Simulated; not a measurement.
Input:

Input:
```yaml
crystal:
  lattice:
    - [2.1100086485, 1.2182140612, 3.4456730961]
    - [-2.1100086485, 1.2182140612, 3.4456730961]
    - [0.0, -2.4364281224, 3.4456730961]
  atoms:
    - { symbol: Pb, position: [0.2498081675, 0.2498081675, 0.2498081675] }
    - { symbol: S, position: [0.7501918325, 0.7501918325, 0.7501918325] }
kpoints:
  mp_grid: { grid: [6, 6, 6] }
hamiltonian:
  xc: hse06
  pseudopotentials: { kind: paw }
magnetization: { noncollinear: true, spin_orbit: true }
scf:
  n_extra_bands: 12
  occupations: { method: gaussian, width: 0.02 }
output:
  eigenvalues: true
  eigenstates:
    e_range: [-9.0, 9.3]
    kpoints:
      - [0.5, 0.0, 0.0]  # VBM
      - [0.0, 0.0, -0.5]  # CBM
      - [0.0, 0.0, 0.0]  # GAMMA
      - [0.5, 0.5, 0.5]  # T
      - [0.5, 0.0, 0.0]  # L
      - [0.5, 0.0, 0.5]  # F
      - [0.3749989503, -0.3749989503, 0.0]  # S_0
      - [0.6250010497, 0.0, 0.3749989503]  # S_2
      - [0.5, -0.2499979007, 0.2499979007]  # H_0
      - [0.7500020993, 0.2499979007, 0.5]  # H_2
```

Output (shortened):

```
Pseudopotential: Pb, paw_fr, valence charge 14
Pseudopotential: S, paw_fr, valence charge 6
Functional definition: HSE06
non-collinear run that drives no moment, with spin-orbit …
Crystal: 2 atoms, lattice volume = 53.141 Å³
Basis set: ecut = 420 eV, 1037 PW (Γ)
Bands: 32, of which v1, the nominal top of the filled ones, is band 20 counted from 1 (19 counted from 0)
Symmetry: 6 space group operations + 6 with time reversal
k-points: 32 of 216 (time reversal used)
Projection manifold: j_resolved (fully-relativistic pseudo-atomic orbitals)
SCF iter   1: F=—  HF=-12848.272375 eV  |F-HF|=—  |Δ(HF+E_count)|=         —  Δρ=2.92e-2  dr2=1.01e0  dr2_m=0.00e0 (ungated)  ethr=1.00e-1  |M|=0.00e0 ∫|m|=0.00e0 μB  |m|>n=0.0e0 m-floor=0.0e0 τ_xc=0.0e0  β_m=0.30  ⟨swp⟩=6.8  Hψ=3760  notcnv=0
preconditioner: auto → none
iter 2 solved again at ethr=3.41e-4 eV; its pass at ethr=5.07e-3 eV (dr2=6.83e-2 eV) is discarded
SCF iter   2: F=—  HF=-12848.039838 eV  |F-HF|=—  |Δ(HF+E_count)|=   2.33e-1  Δρ=1.12e-2  dr2=6.88e-2  dr2_m=0.00e0 (ungated)  ethr=3.41e-4  |M|=0.00e0 ∫|m|=0.00e0 μB  |m|>n=0.0e0 m-floor=0.0e0 τ_xc=0.0e0  β_m=0.34  ⟨swp⟩=4.3  Hψ=5001  notcnv=0  defer=118
preconditioner: auto → Kerker (q_TF=auto, 2.318 Å⁻¹)
spin=Noncollinear: Kerker preconditioning applied to the charge; magnetization (m_x, m_y, m_z) channels mix plain (no charge-response kernel on spin).
SCF iter   3: F=—  HF=-12848.037951 eV  |F-HF|=—  |Δ(HF+E_count)|=   1.89e-3  Δρ=7.92e-3  dr2=2.49e-2  dr2_m=0.00e0 (ungated)  ethr=3.41e-4  |M|=0.00e0 ∫|m|=0.00e0 μB  |m|>n=0.0e0 m-floor=0.0e0 τ_xc=0.0e0  β_m=0.67  ⟨swp⟩=2.8  Hψ=2156  notcnv=0  defer=34
SCF iter   4: F=—  HF=-12848.041874 eV  |F-HF|=—  |Δ(HF+E_count)|=   3.92e-3  Δρ=2.34e-3  dr2=4.49e-3  dr2_m=0.00e0 (ungated)  ethr=1.24e-4  |M|=0.00e0 ∫|m|=0.00e0 μB  |m|>n=0.0e0 m-floor=0.0e0 τ_xc=0.0e0  β_m=0.67  ⟨swp⟩=3.4  Hψ=2205  notcnv=0  defer=34
SCF iter   5: F=—  HF=-12848.042290 eV  |F-HF|=—  |Δ(HF+E_count)|=   4.16e-4  Δρ=5.68e-4  dr2=1.62e-4  dr2_m=0.00e0 (ungated)  ethr=2.25e-5  |M|=0.00e0 ∫|m|=0.00e0 μB  |m|>n=0.0e0 m-floor=0.0e0 τ_xc=0.0e0  β_m=0.83  ⟨swp⟩=4.0  Hψ=2565  notcnv=0  defer=40
SCF iter   6: F=—  HF=-12848.042415 eV  |F-HF|=—  |Δ(HF+E_count)|=   1.25e-4  Δρ=1.98e-4  dr2=3.13e-5  dr2_m=0.00e0 (ungated)  ethr=8.11e-7  |M|=0.00e0 ∫|m|=0.00e0 μB  |m|>n=0.0e0 m-floor=0.0e0 τ_xc=0.0e0  β_m=0.92  ⟨swp⟩=3.9  Hψ=2240  notcnv=0  defer=35
SCF iter   7: F=—  HF=-12848.042440 eV  |F-HF|=—  |Δ(HF+E_count)|=   2.47e-5  Δρ=8.76e-5  dr2=4.85e-6  dr2_m=0.00e0 (ungated)  ethr=1.57e-7  |M|=0.00e0 ∫|m|=0.00e0 μB  |m|>n=0.0e0 m-floor=0.0e0 τ_xc=0.0e0  β_m=0.96  ⟨swp⟩=3.5  Hψ=2125  notcnv=0  defer=31
SCF iter   8: F=—  HF=-12848.042441 eV  |F-HF|=—  |Δ(HF+E_count)|=   8.75e-7  Δρ=1.18e-5  dr2=5.72e-8  dr2_m=0.00e0 (ungated)  ethr=2.43e-8  |M|=0.00e0 ∫|m|=0.00e0 μB  |m|>n=0.0e0 m-floor=0.0e0 τ_xc=0.0e0  β_m=0.98  ⟨swp⟩=3.8  Hψ=2082  notcnv=0  defer=28
SCF iter  10: F=-12848.042441 eV  HF=-12848.042441 eV  |F-HF|=3.24e-10  |Δ(HF+E_count)|=  6.51e-10  Δρ=1.11e-6  dr2=5.11e-10  dr2_m=0.00e0 (ungated)  ethr=5.92e-11  |M|=0.00e0 ∫|m|=0.00e0 μB  |m|>n=0.0e0 m-floor=0.0e0 τ_xc=0.0e0  ⟨swp⟩=3.3  Hψ=2171  notcnv=0  defer=14
SCF 1 converged in 10 iterations: F = -12848.042441 eV  dr2 = 5.11e-10
Crystal: 2 atoms, lattice volume = 53.141 Å³
Projection manifold: j_resolved (fully-relativistic pseudo-atomic orbitals)
Exchange kernel: α = 0.2500, screened, ω = 0.2079 Å⁻¹, Wigner–Seitz truncation, v(0) = 1046.8011 eV·Å³, q-mesh 6×6×6, nearest image of the exchange supercell L …
Frozen-core exchange: fock
iter 1 solved again at ethr=7.63e-5 eV; its pass at ethr=1.00e-1 eV (dr2=1.53e-2 eV) is discarded
SCF iter   1: F=—  HF=-12824.113941 eV  |F-HF|=—  |Δ(HF+E_count)|=         —  Δρ=5.43e-3  dr2=1.65e-2  dr2_m=0.00e0 (ungated)  ethr=7.63e-5  |M|=0.00e0 ∫|m|=0.00e0 μB  |m|>n=0.0e0 m-floor=0.0e0 τ_xc=0.0e0  β_m=0.30  ⟨swp⟩=4.7  Hψ=5388  notcnv=0
preconditioner: auto → none
SCF iter   2: F=—  HF=-12824.117690 eV  |F-HF|=—  |Δ(HF+E_count)|=   3.75e-3  Δρ=4.09e-3  dr2=7.93e-3  dr2_m=0.00e0 (ungated)  ethr=7.45e-5  |M|=0.00e0 ∫|m|=0.00e0 μB  |m|>n=0.0e0 m-floor=0.0e0 τ_xc=0.0e0  β_m=0.50  ⟨swp⟩=2.8  Hψ=2116  notcnv=0  defer=26
SCF iter   3: F=—  HF=-12824.115432 eV  |F-HF|=—  |Δ(HF+E_count)|=   2.26e-3  Δρ=1.43e-3  dr2=1.69e-3  dr2_m=0.00e0 (ungated)  ethr=3.96e-5  |M|=0.00e0 ∫|m|=0.00e0 μB  |m|>n=0.0e0 m-floor=0.0e0 τ_xc=0.0e0  β_m=0.52  ⟨swp⟩=3.6  Hψ=2939  notcnv=0  defer=4
SCF iter   4: F=—  HF=-12824.114827 eV  |F-HF|=—  |Δ(HF+E_count)|=   6.05e-4  Δρ=3.73e-4  dr2=6.43e-5  dr2_m=0.00e0 (ungated)  ethr=7.70e-6  |M|=0.00e0 ∫|m|=0.00e0 μB  |m|>n=0.0e0 m-floor=0.0e0 τ_xc=0.0e0  β_m=0.57  ⟨swp⟩=3.2  Hψ=2228  notcnv=0  defer=4
SCF iter   5: F=-12824.114820 eV  HF=-12824.114821 eV  |F-HF|=1.50e-6  |Δ(HF+E_count)|=   5.65e-6  Δρ=8.94e-5  dr2=4.24e-6  dr2_m=0.00e0 (ungated)  ethr=3.11e-7  |M|=0.00e0 ∫|m|=0.00e0 μB  |m|>n=0.0e0 m-floor=0.0e0 τ_xc=0.0e0  ⟨swp⟩=4.0  Hψ=2205  notcnv=0
SCF 2 stopped early in 5 iterations: F = -12824.114820 eV  dr2 = 4.24e-6
hybrid outer 1: dexx = +7.649e-3 eV, tail = 2.33e-5 eV
Crystal: 2 atoms, lattice volume = 53.141 Å³
Projection manifold: j_resolved (fully-relativistic pseudo-atomic orbitals)
Exchange kernel: α = 0.2500, screened, ω = 0.2079 Å⁻¹, Wigner–Seitz truncation, v(0) = 1046.8011 eV·Å³, q-mesh 6×6×6, nearest image of the exchange supercell L …
Frozen-core exchange: fock
SCF iter   1: F=—  HF=-12824.114695 eV  |F-HF|=—  |Δ(HF+E_count)|=         —  Δρ=2.37e-5  dr2=2.48e-7  dr2_m=0.00e0 (ungated)  ethr=5.84e-7  |M|=0.00e0 ∫|m|=0.00e0 μB  |m|>n=0.0e0 m-floor=0.0e0 τ_xc=0.0e0  β_m=0.30  ⟨swp⟩=5.6  Hψ=2715  notcnv=0
preconditioner: auto → none
SCF iter   2: F=—  HF=-12824.114696 eV  |F-HF|=—  |Δ(HF+E_count)|=   6.44e-7  Δρ=1.91e-5  dr2=1.78e-7  dr2_m=0.00e0 (ungated)  ethr=7.60e-10  |M|=0.00e0 ∫|m|=0.00e0 μB  |m|>n=0.0e0 m-floor=0.0e0 τ_xc=0.0e0  β_m=0.41  ⟨swp⟩=4.8  Hψ=2789  notcnv=0  defer=4
SCF iter   3: F=-12824.114696 eV  HF=-12824.114696 eV  |F-HF|=1.07e-8  |Δ(HF+E_count)|=   1.50e-8  Δρ=8.91e-6  dr2=1.81e-8  dr2_m=0.00e0 (ungated)  ethr=7.60e-10  |M|=0.00e0 ∫|m|=0.00e0 μB  |m|>n=0.0e0 m-floor=0.0e0 τ_xc=0.0e0  ⟨swp⟩=3.6  Hψ=1888  notcnv=0  defer=23
SCF 3 converged in 3 iterations: F = -12824.114696 eV  dr2 = 1.81e-8
hybrid outer 2: dexx = +4.678e-7 eV, tail = 5.69e-8 eV, Δε = 3.11e-3 eV (about 2.14e-4 eV left of the loop's levels)
NSCF: frozen V_eff on 10 k-points
hybrid SCF converged: 2 outer / 8 inner (+10 warm-up), last move |dexx| = 4.68e-7 eV, tail = 5.69e-8 eV
Stability not checked (fock_operator)
Magnetization: |M| = 0.0000 μB,  M = (+0.0000, +0.0000, +0.0000) μB
Absolute magnetization: 0.0000 μB (∫|m|)
  site 0: m = (+0.0000, +0.0000, +0.0000) μB, |m| = 0.0000 μB  (R = 1.23 Å)
  site 1: m = (+0.0000, +0.0000, +0.0000) μB, |m| = 0.0000 μB  (R = 1.23 Å)
Free energy (F): -12824.114696 eV
Frozen-core exchange: fock
Harris-Foulkes:  -12824.114696 eV  (|F-HF|=1.07e-8)
Internal energy: -12824.114696 eV  (E = F + TS)
E sigma→0 (E₀):  -12824.114696 eV
Fermi energy:    8.036994 eV
--- Per-component energies (eV) ---
  E_band       = -88.984497
  E_kinetic    = 392.771710
  E_local      = -1234.564985  (includes V_loc(G=0)·N_el)
  E_nonlocal   = 378.800233
  E_hartree    = 481.013167
  E_xc         = -253.979749
  E_vxc        = -176.368540  (∫ρ·V_xc dr)
  E_exx        = -42.447446  (= α·E_x^exact, valence–valence)
  E_paw        = -11041.853348  (= ΣΔE_a)
  E_vpaw       = -326.757550  (= ΣTr[D̂ρ^β])
  E_aug_tail   = 0.000047  (compensation charges beyond the density's cutoff)
  E_ewald      = -1504.092288
  E_core_change = 0.237962  (= ΣΔE_core)
  E_smearing   =  0.000000  (= −TS)
  E_closure    = 0.000000  (closes the sum)
  Σ components = -12824.114696   (vs F -12824.114696, Δ=0.00e0)
  [band-id]    e_kinetic+e_local+e_nonlocal+2·e_hartree+e_vxc+2·e_exx+e_vpaw+e_augmentation_tail = -88.987644   (vs E_band -88.984497, Δ=-3.15e-3)
--- Band table (eV; the first three rows and the last of 32) ---
  k-point 0: bands = ["-12.1493", "-12.1493", "-12.1493", "-12.1493", "-9.5288", "-9.5288", "-9.5280", "-9.5280", "-9.5280", "-9.5280", "-7.1395", "-7.1395", "1.4485", "1.4485", "5.0673", "5.0673", "5.4763", "5.4763", "5.4764", "5.4764", "12.0242", "12.0242", …
  k-point 1: bands = ["-12.1506", "-12.1505", "-12.1461", "-12.1461", "-9.5362", "-9.5362", "-9.5236", "-9.5236", "-9.5222", "-9.5222", "-6.9004", "-6.9003", "0.5824", "0.5824", "5.2661", "5.2672", "5.5389", "5.5389", "6.0511", "6.0534", "10.9184", "10.9231", …
  k-point 2: bands = ["-12.1532", "-12.1532", "-12.1399", "-12.1399", "-9.5526", "-9.5525", "-9.5146", "-9.5146", "-9.5093", "-9.5093", "-6.3051", "-6.3050", "-0.8900", "-0.8898", "5.5591", "5.5603", "5.6951", "5.6951", "7.0672", "7.0712", "9.2659", "9.2664", …
  k-point 31: bands = ["-12.1545", "-12.1545", "-12.1369", "-12.1369", "-9.5607", "-9.5607", "-9.5099", "-9.5099", "-9.5030", "-9.5030", "-5.9034", "-5.9034", "-1.6406", "-1.6406", "5.7471", "5.7471", "5.7937", "5.7937", "7.8553", "7.8553", "8.2187", …
```

Cost: roughly 13 core-minutes on shared cores.

The points marked VBM and CBM come from a semilocal run.

Space group Fm-3m (rock salt). Symmetry was held in the HSE06 relaxation. Point labels and valley counts follow the cell and symmetry of the run, lower than the named group.

Potentials: the later of the program's two PAW sets.

The program is a plane-wave DFT code.
